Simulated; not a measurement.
Values for one crystal, relaxed and computed with DFT-PBEsol with PAW potentials; other levels are named.

| Property | Result |
|---|---|
| Volume per atom | 17.71 Å³ |
| Electronic character | metallic (no gap) |
| Pressure derivative B′ | 4.4 |
| Gap with spin–orbit coupling | none (metallic) |
| Mechanical stability | unstable (C has a negative eigenvalue) |
| Formation energy from the elements (no fitted shifts) | 0.14 eV/atom |
| Bulk modulus (Birch–Murnaghan fit) | 220 GPa |

Which compound is it?
A) IrW, L1₀ or tetragonal B2
B) GaIr, nearly CsCl type
C) NbIr, rock salt
D) ReW, CsCl type

C, NbIr, rock salt

Space group Fm-3m (rock salt). The start of the workflow was typed in or built on a structure type; neither database checked (COD, Materials Project) lists it. COD files the formula under space group No. 123, so this cell is another polymorph or a model. Its standing as an ambient phase is unchecked. The cell was relaxed with PBEsol under the symmetry of its start. No spin polarisation was allowed. The references are the lowest solids computed at this level, not always the standard phases. Scalar-relativistic: spin–orbit coupling is off unless named, which matters more the heavier the elements.

Potentials: the earlier of the program's two PAW sets. The files were generated under PBE; for other functionals the program regenerates the frozen cores, and for LDA and PBEsol the local potential too.
